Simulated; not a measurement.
A run. Input:

Input:
```yaml
crystal:
  lattice:
    - [-1.6191117798, 1.6191117798, 1.3674634329]
    - [1.6191117798, -1.6191117798, 1.3674634329]
    - [1.6191117798, 1.6191117798, -1.3674634329]
  atoms:
    - { symbol: Ru, position: [0.0, 0.0, 0.0], spin: 0.61 }
kpoints:
  mp_grid: { grid: [19, 19, 19] }
  band_path:
    path:
      - [[0.0, 0.0, 0.0], [0.0, 0.0, 0.5], [-0.5, 0.5, 0.5], [0.0, 0.0, 0.0], [0.4283272807, 0.4283272807, -0.4283272807]]  # Γ-X-M-Γ-Z
      - [[-0.4283272807, 0.5716727193, 0.4283272807], [-0.5, 0.5, 0.5]]  # Z_0-M
      - [[0.0, 0.0, 0.5], [0.25, 0.25, 0.25], [0.0, 0.5, 0.0], [0.0, 0.0, 0.0]]  # X-P-N-Γ
    npoints: 14
basis: { xc_grid: 2 }
hamiltonian:
  xc: pbe
  pseudopotentials: { paw: { folder: ./paw }, kind: paw }
magnetization: { spin_polarized: true }
scf:
  n_extra_bands: 9
  convergence: { dr2_threshold: 0.0000000001 }
  occupations: { method: gaussian, width: 0.1 }
checkpoint: { write: metal.run }
output:
  forces: true
  stress: true
  eigenvalues: true
  cutoff_correction: 700 eV
  dos:
    e_range: [-15.0, 12.0]
    de: 0.05
    nscf_kmesh: { grid: [29, 29, 29] }
    projected: { site_lists: { cell: [Ru] } }
```

Output (shortened):

```
Pseudopotential: Ru, paw, valence charge 16
Functional definition: PBE
Crystal: 1 atoms, lattice volume = 14.339 Å³
Basis set: ecut = 420 eV, 273 PW (Γ), exchange–correlation on 36×36×36 points (8 copies of the dense FFT grid, shifted against one another)
Bands: 17, of which v1, the nominal top of the filled ones, is band 8 counted from 1 (7 counted from 0)
Symmetry: 16 space group operations
Space group: I4/mmm (ITA 139), of the structure as read, at distance tolerance 2.4e-5 Å
k-points: 550 of 6859
Starting moments: Σ|m| = 0.61 μB on 1 of 1 site
SCF iter   1: F=—  HF=-5878.921311 eV  |F-HF|=—  |Δ(HF+E_count)|=         —  Δρ=5.72e-2 (↑5.72e-2 ↓5.39e-2)  dr2=1.61e0  dr2_m=3.44e-2  M=0.451 μB ∫|m|=0.451 μB  β_m=0.30  ethr=3.10e-3  ⟨swp⟩=5.3  Hψ=96148  notcnv=0  defer=409
Mixer restart at iter 1: flushing history
preconditioner: auto → none
SCF iter   2: F=—  HF=-5878.478413 eV  |F-HF|=—  |Δ(HF+E_count)|=   4.43e-1  Δρ=3.89e-2 (↑3.65e-2 ↓3.89e-2)  dr2=7.16e-1  dr2_m=2.06e-2  M=0.483 μB ∫|m|=0.483 μB  β_m=0.59  ethr=3.10e-3  ⟨swp⟩=2.0  Hψ=33729  notcnv=0  defer=3412
SCF iter   3: F=—  HF=-5878.216356 eV  |F-HF|=—  |Δ(HF+E_count)|=   2.62e-1  Δρ=7.36e-3 (↑7.36e-3 ↓7.33e-3)  dr2=4.22e-3  dr2_m=4.51e-3  M=0.560 μB ∫|m|=0.562 μB  β_m=0.79  ethr=3.10e-3  ⟨swp⟩=2.5  Hψ=30236  notcnv=0  defer=3417
SCF iter   4: F=—  HF=-5878.216398 eV  |F-HF|=—  |Δ(HF+E_count)|=   4.18e-5  Δρ=2.28e-3 (↑2.28e-3 ↓1.70e-3)  dr2=7.75e-5  dr2_m=5.07e-4  M=0.588 μB ∫|m|=0.592 μB  β_m=0.90  ethr=2.63e-5  ⟨swp⟩=2.5  Hψ=34235  notcnv=0  defer=3376
SCF iter   5: F=—  HF=-5878.216480 eV  |F-HF|=—  |Δ(HF+E_count)|=   8.19e-5  Δρ=6.99e-4 (↑6.99e-4 ↓4.14e-4)  dr2=1.65e-5  dr2_m=3.89e-5  M=0.598 μB ∫|m|=0.602 μB  β_m=0.95  ethr=4.85e-7  ⟨swp⟩=2.0  Hψ=27468  notcnv=0  defer=3379
SCF iter   6: F=—  HF=-5878.216478 eV  |F-HF|=—  |Δ(HF+E_count)|=   1.35e-6  Δρ=1.12e-4 (↑1.12e-4 ↓1.09e-4)  dr2=6.36e-6  dr2_m=1.00e-8  M=0.602 μB ∫|m|=0.606 μB  β_m=0.92  ethr=1.03e-7  ⟨swp⟩=2.0  Hψ=27502  notcnv=0  defer=3379
SCF iter   7: F=—  HF=-5878.216477 eV  |F-HF|=—  |Δ(HF+E_count)|=   1.25e-6  Δρ=2.38e-5 (↑2.05e-5 ↓2.38e-5)  dr2=2.59e-7  dr2_m=1.88e-9  M=0.602 μB ∫|m|=0.606 μB  β_m=0.92  ethr=3.98e-8  ⟨swp⟩=2.2  Hψ=25280  notcnv=0  defer=3379
SCF iter   8: F=—  HF=-5878.216477 eV  |F-HF|=—  |Δ(HF+E_count)|=   4.69e-8  Δρ=3.38e-6 (↑3.38e-6 ↓2.50e-6)  dr2=1.77e-9  dr2_m=5.21e-10  M=0.602 μB ∫|m|=0.606 μB  β_m=0.90  ethr=1.62e-9  ⟨swp⟩=2.6  Hψ=25624  notcnv=0  defer=3379
SCF iter  10: F=-5878.216477 eV  HF=-5878.216477 eV  |F-HF|=1.82e-12  |Δ(HF+E_count)|=  2.27e-11  Δρ=5.78e-8 (↑3.17e-8 ↓5.78e-8)  dr2=3.94e-13  dr2_m=1.12e-13  M=0.602 μB ∫|m|=0.606 μB  ethr=1.00e-12  ⟨swp⟩=7.2  Hψ=86151  notcnv=0
SCF 1 converged in 10 iterations: F = -5878.216477 eV  dr2 = 3.94e-13
NSCF: frozen V_eff on 115 k-points
NSCF: frozen V_eff on 1800 k-points
SCF converged after 10 iterations
Magnetization: 0.6019 μB (8.3010 up, 7.6990 down)
Absolute magnetization: 0.6060 μB (∫|ρ↑−ρ↓|, with the PAW one-centre terms)
Spin contamination: 0.0041 ħ² per cell (⟨S²⟩ above its minimum at these occupations)
Per-site moments (μB) at R_I (Å): [(0.5729238635841899, 1.1001462504167037)]
Free energy (F): -5878.216477 eV
Harris-Foulkes:  -5878.216477 eV  (|F-HF|=1.82e-12)
Internal energy: -5878.209450 eV  (E = F + TS)
E sigma→0 (E₀):  -5878.212964 eV
Entropy (-TS):   -0.007027 eV (-7.027 meV/atom)
Estimated correction to a cutoff of 700 eV: -0.002854 eV
Fermi energy:    21.841949 eV
--- Per-component energies (eV) ---
  E_band       = -76.294722
  E_kinetic    = 459.242162
  E_local      = -1333.224465  (includes V_loc(G=0)·N_el)
  E_nonlocal   = 413.793531
  E_hartree    = 442.327975
  E_xc         = -169.400595
  E_vxc        = -214.156035  (∫ρ·V_xc dr)
  E_paw        = -3501.909326  (= ΣΔE_a)
  E_vpaw       = -286.606475  (= ΣTr[D̂ρ^β])
  E_aug_tail   = 0.000620  (compensation charges beyond the density's cutoff)
  E_ewald      = -2189.039350
  E_smearing   = -0.007027  (= −TS)
  E_closure    = 0.000000  (closes the sum)
  Σ components = -5878.216477   (vs F -5878.216477, Δ=0.00e0)
  [band-id]    e_kinetic+e_local+e_nonlocal+2·e_hartree+e_vxc+e_vpaw+e_augmentation_tail = -76.294714   (vs E_band -76.294722, Δ=8.43e-6)
--- Forces (eV/Å), atoms counted from 1 ---
  atom   1  Ru     0.00000000     0.00000000     0.00000000
  max |Σ_I F_I| component: 0.0 eV/Å
--- Stress (GPa, compression-positive) ---
        0.002107       0.000000       0.000000
        0.000000       0.002107       0.000000
        0.000000       0.000000       0.001866
  P = ⅓ Tr σ = 0.0020 GPa (0.020 kbar)
--- Band table (eV; the first three rows and the last of 1100) ---
  k-point 0 ↑: bands = ["-51.3129", "-20.8477", "-20.8477", "-20.6480", "14.0956", "18.1738", "19.9042", "19.9042", "20.3260", "22.2021", "37.8970", "37.8970", "41.5463", "49.2065", "49.2065", "49.3027", "49.6508"]
  k-point 1 ↑: bands = ["-51.3093", "-20.8727", "-20.8463", "-20.6536", "14.2010", "18.1980", "19.8715", "19.9886", "20.2709", "22.1706", "37.9735", "37.9785", "41.6908", "47.4935", "47.6776", "51.0685", "51.2702"]
  k-point 2 ↑: bands = ["-51.2989", "-20.9445", "-20.8424", "-20.6700", "14.5038", "18.2687", "19.7780", "20.1313", "20.2373", "22.0819", "38.0858", "38.1789", "42.1185", "46.0769", "46.2347", "51.5313", "53.4820"]
  k-point 549 ↓: bands = ["-50.6161", "-20.9849", "-20.9826", "-20.7845", "16.1812", "16.2080", "23.7500", "23.7811", "24.0236", "29.3537", "29.7500", "34.9339", "39.7027", "40.5192", "44.6143", "48.2247", "57.2997"]
```

Cost: roughly 100 core-seconds on shared cores.

The start of the workflow was typed in or built on a structure type; neither database checked (COD, Materials Project) lists it. It is not the phase usual at ambient conditions (space group No. 194). The PBE relaxation kept the symmetry of its start; whether a distortion lowers the energy is not shown. Magnetic state: ferromagnetic, chosen from 2 collinear starts compared on coarse meshes (ties went to the first, and starts can fall back to one state), not a proven ground state. Scalar-relativistic: spin–orbit coupling is off unless named, which matters more the heavier the elements.

Potentials: the earlier of the program's two PAW sets.

The program is a plane-wave DFT code.
